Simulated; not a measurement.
# A decomposition energy, worked out: TeMo5

The calculation used DFT PBE, scalar-relativistic, plane waves, PAW. Settings: cutoff 420 eV, Γ-centred meshes spaced at most about 0.3 Å⁻¹, and about 0.25 Å⁻¹ or finer for metals (2π included), Gaussian smearing. No spin polarisation.

Energies over the elements count from the elements' standard structures at the same level, with no fitted energy shifts.

These are static total energies at zero pressure. These runs have no spin–orbit coupling, which can matter for Te. The reference form of Te is held partly by dispersion forces, which this level lacks.

A trial structure of TeMo5 (reached from: a relaxed cell, shaken at random and relaxed again; relaxed: space group Cmmm (No. 65), a = 4.531 Å, b = 9.718 Å, c = 4.487 Å) has a formation energy of 0.236 eV/atom. At its composition the lowest mixture among the elements and 2 reference phases computed alike (others may be missing) consists of these:

```csv
phase,source,ΔE_f (eV/atom)
Mo (solid),element,0.000
Te4Mo3 (R-3),Materials Project,-0.248
```

Question: Write the balanced decomposition and find its energy per atom, per formula unit and per mole of formula units.

Answer: Balancing Te and Mo gives 4 TeMo5 → 17 Mo + Te4Mo3. The left side holds 24 atoms, and the products take 17/24 (Mo) and 7/24 (Te4Mo3) of them. The mixture therefore lies at 17/24 × (0.000) + 7/24 × (-0.248) = -0.072 eV/atom. The reaction energy is -0.072 − (0.236) = -0.308 eV/atom. Times 6 atoms that is -1.848 eV per TeMo5, and times 96.485 it is -178 kJ per mole of TeMo5. Decomposition is downhill, so the trial structure is unstable against this mixture.
